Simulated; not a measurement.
Polymorphs of HfO₂, each relaxed with the unnamed program at the HSE06 level (PAW):

A: P2_1/c
a = 5.127 Å, b = 5.175 Å, c = 5.301 Å, α = 90.00°, β = 99.56°, γ = 90.00°

```
atom  site  symmetry       x       y       z
----  ----  --------  ------  ------  ------
Hf      4e         1  0.2755  0.4585  0.2078
O       4e         1  0.0684  0.1699  0.3477
O       4e         1  0.5502  0.2428  0.0219
```

B: Pca2_1
a = 5.245 Å, b = 5.034 Å, c = 5.062 Å, α = β = γ = 90.00°

| atom | site | symmetry | x | y | z |
|---|---|---|---|---|---|
| Hf | 4a | 1 | 0.0326 | 0.2667 | 0.2399 |
| O | 4a | 1 | 0.3656 | 0.0688 | 0.3824 |
| O | 4a | 1 | 0.2318 | 0.5375 | 0.4907 |

C: fluorite (Fm-3m)
a = b = c = 5.0561 Å, α = β = γ = 90.00°

```
atom  site  symmetry       x       y       z
----  ----  --------  ------  ------  ------
Hf      4a      m-3m  0.0000  0.0000  0.0000
O       8c      -43m  0.2500  0.2500  0.2500
```

Question: Rank these by energy per atom at 0 K (lowest first), as HSE06 gives it.

Answer: A (+0 meV/atom), B (+24 meV/atom), C (+76 meV/atom)

Question: Give each one's gap.

Answer: A 5.72 eV; B 6.08 eV; C 5.41 eV.

Not the usual ambient phase: B and C. All cells were relaxed under the symmetry of their starts (and spin orders); stability against distortions was not tested throughout. Rows with no word on spin ran without spin polarisation. Scalar-relativistic: spin–orbit coupling is off unless named, which matters more the heavier the elements.

Potentials: the later of the program's two PAW sets.
